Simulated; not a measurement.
One crystal and one scan (scan of one atom of the cell) at two levels, PBE (plane waves to 420 eV, PAW, scalar-relativistic) and r2SCAN (plane waves to 500 eV, PAW, scalar-relativistic), each from its own relaxed cell and on its own mesh.

The crystal is ZrSi₂ (C49 type, space group Cmcm); one Si atom of a 6-atom cell moves by s along Cartesian x (the a axis), with its periodic images. Of the two inequivalent Si sites, it is the one in the zigzag chains, with two Si neighbours at about 2.4 Å.

Energies are smeared free energies. Relaxed ZrSi2 has the space group of a phase filed in the COD or a table of measured cells, and wasn't matched to it further. The PAW data are the program's earlier set. ZrSi2 is run without spin polarisation. ZrSi2 was relaxed with its symmetry unable to fall. With partly filled bands, energies and forces of such displacements shift with the k mesh and the smearing.

| quantity | run 1 | run 2 |
|---|---|---|
| Lattice constant a (Å) | 3.689 | 3.705 |
| Lattice constant b (Å) | 14.86 | 14.80 |
| Lattice constant c (Å) | 3.667 | 3.679 |
| Relaxed volume (Å³/atom) | 16.75 | 16.80 |
| Force constant k = d²E/ds² at s = 0 (finite differences) (eV/Å²) | 9.27 | 9.14 |

Which run is which level?

Run 2 is PBE, run 1 is r2SCAN. PBE gives the higher value for: lattice constant a; lattice constant c. PBE gives the lower value for: lattice constant b. They agree on: relaxed volume (within 0.6 %); force constant k = d²E/ds² at s = 0 (within 1.5 %). Both give the same shape of the curve: a single well with its minimum at or next to zero displacement.

(For displaced atoms, the force is minus the slope of the energy, and its curvature is a force constant, which sets phonon frequencies.)
